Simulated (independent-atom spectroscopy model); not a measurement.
# X-ray reflectivity of Be / In / SiO₂

Simulated: specular X-ray reflectivity by Parratt recursion with Névot-Croce roughness and Henke factors; no beam divergence or background; θ is the grazing angle of incidence, not 2θ. Photon energy 8047.8 eV; layers from the top.

```
layer  density (g/cm³)  thickness (nm)  roughness of its top (nm)
   Be             1.74            2.02                       0.64
   In             6.97            25.6                       0.32
 SiO₂              2.2       substrate                       0.29
```

(θ (°), log₁₀ R): (0.090, -0.02), (0.130, -0.03), (0.170, -0.04), (0.210, -0.05), (0.250, -0.07), (0.290, -0.11), (0.330, -0.20), (0.370, -0.56), (0.410, -1.01), (0.450, -1.13), (0.490, -2.01), (0.530, -1.60), (0.570, -1.71), (0.610, -2.61), (0.650, -2.36), (0.690, -2.10), (0.730, -2.48), (0.770, -3.76), (0.810, -2.73), (0.850, -2.58), (0.890, -3.02), (0.930, -4.66), (0.970, -3.14), (1.010, -2.95), (1.050, -3.32), (1.090, -5.39), (1.130, -3.56), (1.170, -3.25), (1.210, -3.49), (1.250, -4.77), (1.290, -3.97), (1.330, -3.51), (1.370, -3.63), (1.410, -4.50), (1.450, -4.41), (1.490, -3.74), (1.530, -3.76), (1.570, -4.39), (1.610, -4.91), (1.650, -3.99), (1.690, -3.91), (1.730, -4.37), (1.770, -5.50), (1.810, -4.26), (1.850, -4.07), (1.890, -4.41), (1.930, -5.84), (1.970, -4.57), (2.010, -4.26), (2.050, -4.48)

The reflectivity stays below one half from 0.37° on. Away from its ends the grid shows 10 minima deeper than 0.02 in log₁₀ R, and log₁₀ R is -4.5 at 2.05°. Above the critical angle this step would barely resolve the fastest fringes.
